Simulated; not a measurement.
A generated cell, in the space group of a known form (sites not compared), of ZrSi$_{2}$: Cmcm (No. 63), oS12; a = 3.6745 Å, b = 14.5680 Å, c = 3.6561 Å, α = 90.00°, β = 90.00°, γ = 90.00°; Si 4c (0.000, 0.054, 0.250); Si 4c (0.000, 0.250, 0.750); Zr 4c (0.000, 0.395, 0.250). Calculation: PBEsol (plane waves to 420 eV, PAW, scalar-relativistic). Element references, the lowest calculated here: Zr (P6/mmm, not the ambient form), Si (Fd-3m).

Task: What formation energy of this Cmcm form of ZrSi2 from the elements does PBEsol give?

Result: -0.76 eV/atom.

A lower structure of this composition may exist.

Static energies, no anion corrections, no zero-point energy. Values are rounded to 0.01 eV/atom. Not shown to be the ambient phase of their composition (a lower form may be missing, and a cell relaxed within its start's symmetry can be a saddle point): ZrSi2 (Cmcm). The compounds carry no spin polarisation.
